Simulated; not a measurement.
Cs$_{2}$TcF$_{6}$:
```cif
data_Cs2F6Tc
_chemical_formula_sum 'Cs2 Tc1 F6'
_space_group_name_H-M_alt 'P 1'
_space_group_IT_number 1
_cell_length_a 6.26445
_cell_length_b 6.26445
_cell_length_c 4.98496
_cell_angle_alpha 90.000
_cell_angle_beta 90.000
_cell_angle_gamma 120.000
loop_
_space_group_symop_operation_xyz
  'x, y, z'
loop_
_atom_site_label
_atom_site_type_symbol
_atom_site_fract_x
_atom_site_fract_y
_atom_site_fract_z
_atom_site_occupancy
Cs1 Cs 0.66667 0.33333 0.70280 1
Cs2 Cs 0.33333 0.66667 0.29720 1
Tc1 Tc 0.00000 0.00000 0.00000 1
F1 F 0.14959 0.85041 0.78422 1
F2 F 0.85041 0.14959 0.21578 1
F3 F 0.14959 0.29918 0.78422 1
F4 F 0.85041 0.70082 0.21578 1
F5 F 0.70082 0.85041 0.78422 1
F6 F 0.29918 0.14959 0.21578 1
```
The run started spin-polarised and ended ferromagnetic.

Relaxed with r²SCAN.

Question: Which orbitals make up the states near the band edges in r²SCAN in a plane-wave PAW code?

Answer: Top 1 eV of the valence band: Tc 4d 64 %, F 2p 34 %. Bottom 1 eV of the conduction band: Tc 4d 81 %, F 2p 17 %. Projections are on Löwdin-orthogonalised atomic valence shells; empty p or d shells of many metals are not among them.

Question: Tabulate the density of states.

Answer: States/eV per cell of 9 atoms, in 0.25 eV bins, energy from the valence-band maximum.

```tsv
E (eV)	total	F 2p	Cs 5p	Tc 4d
-7.44	0.00	0.00	0.00	0.00
-7.19	5.31	1.10	3.88	0.29
-6.94	17.25	2.76	13.81	0.49
-6.69	9.71	1.49	7.83	0.27
-6.44	15.60	1.67	13.49	0.28
-6.19	0.14	0.01	0.13	0.00
-5.94	7.51	4.47	0.94	1.84
-5.69	9.11	5.80	1.04	1.98
-5.44	4.79	2.93	0.56	1.18
-5.19	11.74	8.14	1.40	1.58
-4.94	2.89	1.54	0.68	0.60
-4.69	5.18	4.03	0.31	0.75
-4.44	7.36	5.66	0.71	0.90
-4.19	18.77	17.33	0.86	0.17
-3.94	4.64	4.25	0.27	0.02
-3.69	7.91	7.60	0.18	0.01
-3.44	22.65	21.67	0.61	0.03
-3.19	21.86	21.00	0.67	0.02
-2.94	14.41	14.17	0.17	0.01
-2.69	5.17	5.12	0.03	0.00
-2.44	0.00	0.00	0.00	0.00
-2.19	0.00	0.00	0.00	0.00
-1.94	0.00	0.00	0.00	0.00
-1.69	0.00	0.00	0.00	0.00
-1.44	0.00	0.00	0.00	0.00
-1.19	0.00	0.00	0.00	0.00
-0.94	0.00	0.00	0.00	0.00
-0.69	0.00	0.00	0.00	0.00
-0.44	0.00	0.00	0.00	0.00
-0.19	6.65	2.24	0.01	4.28
0.06	5.35	1.88	0.01	3.39
0.31	0.00	0.00	0.00	0.00
0.56	0.00	0.00	0.00	0.00
0.81	0.00	0.00	0.00	0.00
1.06	0.00	0.00	0.00	0.00
1.31	0.00	0.00	0.00	0.00
1.56	0.00	0.00	0.00	0.00
1.81	0.00	0.00	0.00	0.00
2.06	0.00	0.00	0.00	0.00
2.31	0.00	0.00	0.00	0.00
2.56	0.00	0.00	0.00	0.00
2.81	11.50	1.99	0.00	9.34
3.06	0.49	0.09	0.00	0.41
3.31	0.00	0.00	0.00	0.00
3.56	0.00	0.00	0.00	0.00
3.81	0.00	0.00	0.00	0.00
4.06	0.05	0.01	0.00	0.03
4.31	7.69	2.22	0.01	4.89
4.56	0.25	0.08	0.00	0.16
4.81	0.00	0.00	0.00	0.00
5.06	1.60	0.36	0.00	1.03
5.31	6.40	1.57	0.01	4.27
5.56	0.00	0.00	0.00	0.00
5.81	0.01	0.00	0.00	0.00
6.06	0.12	0.00	0.00	0.00
6.31	0.27	0.01	0.00	0.00
6.56	0.43	0.01	0.01	0.00
6.81	0.67	0.02	0.01	0.00
7.06	1.26	0.04	0.02	0.01
7.31	2.76	0.08	0.03	0.01
7.56	5.58	0.12	0.03	0.02
```

Space group P-3m1. The first step of the workflow began from a Materials Project structure, measured or hypothetical; the Crystallography Open Database files this formula in space group No. 164, but the cells were not matched. Whether it is the stable phase at ambient conditions was not checked. The r²SCAN relaxation kept the symmetry of its start; its stability against distortions is not shown here. Spin order of the final state: ferromagnetic, chosen from 5 collinear starts compared on coarse meshes (ties went to the first, and starts can fall back to one state), not a proven ground state. Other orbital occupations within this spin state were not tried. No Hubbard U is applied. Spin–orbit coupling is left out wherever it is not named.

Potentials: the later of the program's two PAW sets.
